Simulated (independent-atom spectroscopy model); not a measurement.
Sc₃Ga: electron backscattering and penetration

Material: Sc₃Ga, density 4.011 g/cm³ (from a DFT-relaxed cell). Monte Carlo simulation with 6000 electron tracks, free-atom Dirac elastic cross sections and the Joy-Luo stopping power; no straggling, secondaries or channelling.

Beam tilt 30° from the normal.

```csv
beam (keV),backscatter coefficient,mean exit energy / beam energy,depth holding 99 % of tracks (nm),median deposition depth (nm),radius holding 90 % of exits (nm)
2,0.32,0.67,57,16,31
5,0.31,0.68,230,68,130
50,0.30,0.69,11000,3300,6600
```

Run: 2.1 s of CPU time on 1 thread of Intel(R) Xeon(R) Processor @ 2.60GHz (shared host), peak memory 0.87 GiB.
